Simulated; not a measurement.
# Formation energy of RaIn₃ (TiAl3-type structure)

Level of theory: DFT, PBEsol, scalar-relativistic, no spin polarisation; plane waves to 600 eV with PAW datasets, Γ-centred 8×8×8 mesh, 0.05 eV Gaussian smearing; PAW files: the program's generated set soft_2.

The start was a prototype's sites filled with these elements, not a measured cell.

The structure is tetragonal, space group I4/mmm (No. 139). The conventional cell has a = 5.582 Å, b = 5.582 Å, c = 7.925 Å, α = 90.00°, β = 90.00°, γ = 90.00°. Around Ra (site symmetry 4/mmm) lie 8 In at 3.42 Å. In (site symmetry 4/mmm) is surrounded by 8 In at 3.42 Å. Around In (site symmetry -4m2) lie 4 Ra at 3.42 Å and 4 In at 3.42 Å. (Neighbours are counted to 15 % beyond the shortest distance.)

The elements were computed in their standard states with the same datasets, cutoff and functional (metals past bismuth relaxed, though not below 94.5 % of their measured volumes, the rest of the way estimated from pressure and bulk modulus). Absolute energies hang on the potentials; compare differences alone.

Energy of the relaxed cell (4 atoms, smearing extrapolated to zero): -31762.446 eV. Elements, in eV/atom: Ra -15185.392, In -5525.409.

Problem. What is the formation energy?

Solution. [-31762.446 − (1 × -15185.392 + 3 × -5525.409)] / 4 = -0.21 eV/atom, or -20 kJ per mole of atoms.

The value is for 0 K, without zero-point energy. A negative value shows stability against the elements alone, not against other compounds or structures.

The calculation's cell holds 59 valence electrons, an odd number. Without magnetic order each band takes two, so one stays part-filled and the crystal must be a metal.

Spin–orbit coupling, which matters for such heavy elements, is left out.

Wall-clock times with 4 atoms in the input, where recorded: PBEsol fixed-volume relaxation (4 runs), 15 to 18 s each; PBEsol single point, 36 s. They ran on 4 threads (processor not recorded). The times give a sense of scale, and aren't a controlled comparison. The program was a development build.
